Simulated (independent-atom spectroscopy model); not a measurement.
X-ray reflectivity of C / SnO₂ / SrTiO₃

Simulated: specular X-ray reflectivity by Parratt recursion with Névot-Croce roughness and Henke factors; no beam divergence or background; θ is the grazing angle of incidence, not 2θ. Photon energy 8047.8 eV; layers from the top.

```
 layer  density (g/cm³)  thickness (nm)  roughness of its top (nm)
     C             2.18            42.3                       0.92
  SnO₂             5.95             9.1                       0.86
SrTiO₃             5.12       substrate                       0.72
```

(θ (°), log₁₀ R): (0.070, 0.00), (0.090, 0.00), (0.110, 0.00), (0.130, 0.00), (0.150, 0.00), (0.170, 0.00), (0.190, 0.00), (0.210, -0.01), (0.230, -0.12), (0.250, -0.05), (0.270, -0.13), (0.290, -0.20), (0.310, -0.22), (0.330, -0.64), (0.350, -1.07), (0.370, -0.92), (0.390, -0.99), (0.410, -1.43), (0.430, -1.89), (0.450, -1.60), (0.470, -1.57), (0.490, -1.90), (0.510, -2.70), (0.530, -2.56), (0.550, -2.22), (0.570, -2.26), (0.590, -2.64), (0.610, -3.65), (0.630, -3.21), (0.650, -2.70), (0.670, -2.63), (0.690, -2.89), (0.710, -3.62), (0.730, -3.37), (0.750, -2.91), (0.770, -2.86), (0.790, -3.17), (0.810, -3.84), (0.830, -3.52), (0.850, -3.18), (0.870, -3.22), (0.890, -3.62), (0.910, -4.42), (0.930, -3.93), (0.950, -3.63), (0.970, -3.70), (0.990, -4.11), (1.010, -5.22), (1.030, -4.65), (1.050, -4.15)

The reflectivity stays below one half from 0.33° on. Away from its ends the grid shows 9 minima deeper than 0.02 in log₁₀ R, and log₁₀ R is -4.2 at 1.05°.
